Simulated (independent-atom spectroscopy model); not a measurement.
Line intensities are computed for a thin foil, without absorption or detector efficiency. Only a fixed set of main lines is modelled (Kα, Kβ; from Sc Lℓ, Lη, Lα, Lβ1-4,6,15, Lγ1-3; from Gd Mα and Mβ, which are rough), and Siegbahn partners within 80 eV are merged at their weighted mean. Lines under 0.5 % are left out. Conditions: 80 keV beam, spectrum up to 10 keV.

Problem. Every element of the compound shows at least one peak. Which elements are present, and in what ratio?

```
energy (keV)  relative intensity
       0.446                 6.4
       0.454                 2.1
       0.511                25.3
       0.518                 8.8
       0.525               100.0
       0.590                 2.2
       1.254                24.1
       4.950                58.2
       5.427                 7.7
```

In this model the signal per atom, relative to the largest, is 1.00 for the peak at 4.950, 0.573 for the peak at 0.525, 0.830 for the peak at 1.254.

Solution. MgV₂O₆. Assignments: 0.446 V Lℓ, 0.454 V Lη, 0.511 V Lα1,2, 0.518 V Lβ1, 0.525 O Kα1,2, 0.590 V Lβ3,4, 1.254 Mg Kα1,2, 4.950 V Kα1,2, 5.427 V Kβ1,3. Intensity over signal per atom gives V 58.2/1.00 ≈ 58, O 100.0/0.573 ≈ 170, Mg 24.1/0.830 ≈ 29, in the ratio 2 : 6 : 1.
